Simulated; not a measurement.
A bilayer cut from bulk MoSe$_{2}$ (2H-MoS2 type, space group P6_3/mmc), in the bulk's stacking and in-plane cell, with 15 Å of vacuum. The upper layer (atoms 4 to 6) slides over the lower.

```
CELL_PARAMETERS angstrom
      3.30541     0.00000     0.00000
      1.65270     2.86257     0.00000
      0.00000     0.00000    24.86258
ATOMIC_POSITIONS crystal
  Se 0.33333 0.33333 0.30144
  Mo 0.66667 0.66667 0.36805
  Se 0.33333 0.33333 0.43473
  Se 0.66667 0.66667 0.56527
  Mo 0.33333 0.33333 0.63195
  Se 0.66667 0.66667 0.69856
```

In-plane vectors a = (3.305, 0.000) Å, b = (1.653, 2.863) Å, area 9.46 Å². The shift is s times the vector a + b (length 5.725 Å), so s = 1 restores the start. Atoms relax along the normal only. γ = [E(shift) − E(0)] / area.

The numbers are results of r2SCAN+rVV10 (plane waves to 500 eV, PAW, scalar-relativistic), not measurements. k mesh 11×11×1 (Γ-centred), Fermi-Dirac smearing 0.05 eV. Energies are extrapolated to zero smearing. Forces were relaxed to 0.02 eV/Å only, which leaves the soft interlayer gap uncertain by some hundredths of an Å. MoSe2 is run without spin polarisation. MoSe2 was relaxed with its symmetry unable to fall. The zero of γ is zero shift.

| shift (Å) | γ (meV/Å²) | gap between the layers (Å) |
|---|---|---|
| 0.000 | 0.0 | 3.25 |
| 0.477 | 1.1 | 3.29 |
| 0.954 | 2.5 | 3.35 |
| 1.431 | 2.6 | 3.34 |
| 1.908 | 2.2 | 3.30 |
| 2.385 | 3.2 | 3.41 |
| 2.863 | 5.5 | 3.61 |
| 3.340 | 7.3 | 3.76 |
| 3.817 | 8.0 | 3.81 |
| 4.294 | 7.3 | 3.76 |
| 4.771 | 5.1 | 3.59 |
| 5.248 | 1.7 | 3.34 |

What the scan shows:

```
Quantity                                                                                                                      Result
-----------------------------------------------------------------------------------------------  -----------------------------------
Highest computed γ on the line                                                                                             128 mJ/m²
Position of the highest point                                                                                              s = 0.667
Local minima between the ends                                                                                              s = 0.333
γ at the local minimum along the line, s = 0.333                                                                            34 mJ/m²
Lower barrier from zero shift into that minimum (unstable fault energy, highest computed point)                             41 mJ/m²
Steepest slope dγ/d(shift) before the first maximum (spline)                                                                0.57 GPa
Stacking at the highest point                                                                                            Se above Se
Stacking at the lowest point                                                                     s = 0.000, Mo above Se, Se above Mo
Rise of the interlayer gap from the lowest to the highest point                                                                0.6 Å
```

The 12 points together took very roughly 80 core-minutes.

(The slope of γ gives the shear force per area between the displaced halves; near zero shift its curvature is an elastic stiffness.)
